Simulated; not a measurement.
SrSnO3 (cubic perovskite, Pm-3m) under volume change, HSE06 in a plane-wave PAW code, scaled uniformly.

```json
[
 {"V (Å³/atom)": "12.131", "E − E(relaxed) (meV/atom)": "67.2", "P (GPa)": "19.61"},
 {"V (Å³/atom)": "12.531", "E − E(relaxed) (meV/atom)": "28.1", "P (GPa)": "11.95"},
 {"V (Å³/atom)": "12.931", "E − E(relaxed) (meV/atom)": "6.7", "P (GPa)": "5.48"},
 {"V (Å³/atom)": "13.331", "E − E(relaxed) (meV/atom)": "0.0", "P (GPa)": "-0.01"},
 {"V (Å³/atom)": "13.731", "E − E(relaxed) (meV/atom)": "6.0", "P (GPa)": "-4.64"},
 {"V (Å³/atom)": "14.131", "E − E(relaxed) (meV/atom)": "22.5", "P (GPa)": "-8.54"},
 {"V (Å³/atom)": "14.531", "E − E(relaxed) (meV/atom)": "48.1", "P (GPa)": "-11.84"}
]
```

Task: What does a third-order Birch–Murnaghan fit give for V₀, B₀ and B′?

Result: V₀ = 13.33 Å³/atom, B₀ = 167 GPa, B′ = 4.6.

The cell is a constructed one: a structure type filled with these elements; the Crystallography Open Database files this formula in space group No. 221, but the cells were not matched. Its standing as an ambient phase is unchecked. The HSE06 relaxation kept the symmetry of its start; whether a distortion lowers the energy is not shown. Spin–orbit coupling is left out wherever it is not named.

Potentials: the later of the program's two PAW sets.
